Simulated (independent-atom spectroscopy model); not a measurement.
## X-ray reflectivity of PbS / HfN / Ag / ZrN / GaAs

Calculated: specular X-ray reflectivity by Parratt recursion with Névot-Croce roughness and Henke factors; no beam divergence or background; θ is the grazing angle of incidence, not 2θ. Photon energy 8047.8 eV; layers from the top.

```
layer  density (g/cm³)  thickness (nm)  roughness of its top (nm)
  PbS             6.82            12.1                       0.66
  HfN            11.85              11                       0.91
   Ag              9.3            8.03                        0.2
  ZrN              6.9            12.5                        0.9
 GaAs             5.32       substrate                        0.9
```

```csv
θ (°),log₁₀ R
0.07,-0.02
0.09,-0.02
0.11,-0.03
0.13,-0.04
0.15,-0.04
0.17,-0.05
0.19,-0.06
0.21,-0.07
0.23,-0.08
0.25,-0.09
0.27,-0.11
0.29,-0.13
0.31,-0.16
0.33,-0.21
0.35,-0.29
0.37,-0.44
0.39,-0.78
0.41,-1.41
0.43,-0.98
0.45,-0.77
0.47,-0.88
0.49,-1.12
0.51,-1.20
0.53,-1.27
0.55,-1.57
0.57,-2.11
0.59,-2.43
0.61,-2.47
0.63,-2.73
0.65,-3.06
0.67,-3.27
0.69,-3.13
0.71,-2.56
0.73,-2.20
0.75,-2.08
0.77,-2.16
0.79,-2.40
0.81,-2.71
0.83,-2.76
0.85,-2.70
```

The reflectivity stays below one half from 0.37° on. Away from its ends the grid shows 3 minima deeper than 0.02 in log₁₀ R, and log₁₀ R is -2.7 at 0.85°.
